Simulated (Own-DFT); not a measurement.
# Shaking the atoms of twinned zincblende GaAs, 48 atoms (As24Ga24)

Calculated results; nothing here was measured. They come from Own-DFT, an in-house plane-wave density functional program, since retired, whose code no person has reviewed. Each row is one single-point run on a periodic cell that was not relaxed, without spin or spin-orbit coupling.

Settings of every run: PBE; PseudoDojo norm-conserving scalar-relativistic files; cutoff 42 hartree; 4 x 4 x 2 k mesh centred on Gamma; Fermi-Dirac smearing of 0.1 eV.

Known limits: forces on such cells moved up to 12 meV/angstrom on a denser k mesh; stress not checked against mesh or cutoff.

Cell vectors in Å: (5.653, -5.653, 0.000); (0.000, 5.653, -5.653); (11.307, 11.307, 11.307). In each run every atom was moved at random and independently from its ideal site; u is the rms move along one axis. E is the free energy for each atom above the fitted value at u = 0, and F the rms of the force components.

| run | u (Å) | E (meV/atom) | F (eV/Å) | largest force (eV/Å) | P (GPa) |
|---|---|---|---|---|---|
| 1 | 0.0281 | 16.6 | 0.405 | 1.42 | 3.59 |
| 2 | 0.0294 | 15.1 | 0.374 | 1.32 | 3.54 |
| 3 | 0.0308 | ? | ? | ? | ? |
| 4 | 0.0556 | 51.5 | 0.740 | 2.57 | 4.02 |
| 5 | 0.0561 | 52.9 | 0.747 | 2.54 | 4.06 |
| 6 | 0.0597 | 57.7 | 0.841 | 3.48 | 4.11 |
| 7 | 0.1002 | 189.2 | 1.454 | 6.34 | 6.00 |
| 8 | 0.1020 | 190.6 | 1.944 | 11.61 | 5.94 |
| 9 | 0.1087 | 243.7 | 1.812 | 5.71 | 7.04 |

## Worked fit

For small independent moves the energy grows as E = (3/2) K u², with K the mean stiffness felt by one atom. The runs with u up to 0.11 Å give K = 12.1 ± 0.6 eV/Å², with residuals divided by u² + 0.0006 Å², since the noise grows with the moves. The scatter is 4.8 meV/atom at u = 0.05 Å. The forces follow F = G u with G = 14.9 eV/Å²; no force at u = 0 is resolved. G exceeds K because the moves of its neighbours add to the force on an atom, and stiffness differs between atoms. The pressure follows P = 3.20 + 291 u² GPa: at fixed volume, shortened bonds push harder than stretched ones pull.

## Withheld run

Question: what energy and rms force should run 3 give?

The fit gives 17 ± 3 meV/atom and about 0.46 eV/Å. The calculation gave 17.2 meV/atom and 0.405 eV/Å.
